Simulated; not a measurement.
Data:

W:
```xyz
2
Lattice="2.7524 0.0000 0.0000 -1.3762 2.3836 0.0000 0.0000 0.0000 4.8892" Properties=species:S:1:pos:R:3 pbc="T T T"
W      0.0000     1.5891     3.6669
W      1.3762     0.7945     1.2223
```

This is the PBEsol-relaxed structure.

Task: All from PBEsol (plane waves, PAW), unless another level is named. Predict the density of states at the Fermi level.

Result: 1.00 states/eV per atom (mean over ±0.08 eV).

Task: And the gap with spin–orbit coupling?

Result: none (metallic).

Space group P6_3/mmc (hcp (Mg type)). The start of the workflow was typed in or built on a structure type; the Crystallography Open Database copy checked does not list it. It is not the phase usual at ambient conditions (space group No. 229). The cell was relaxed with PBEsol under the symmetry of its start; of distortions, only those at the zone centre were tested. The run is not spin-polarised. Spin–orbit coupling is left out wherever it is not named.

Potentials: the earlier of the program's two PAW sets. The files were generated under PBE; for other functionals the program regenerates the frozen cores, and for LDA and PBEsol the local potential too.
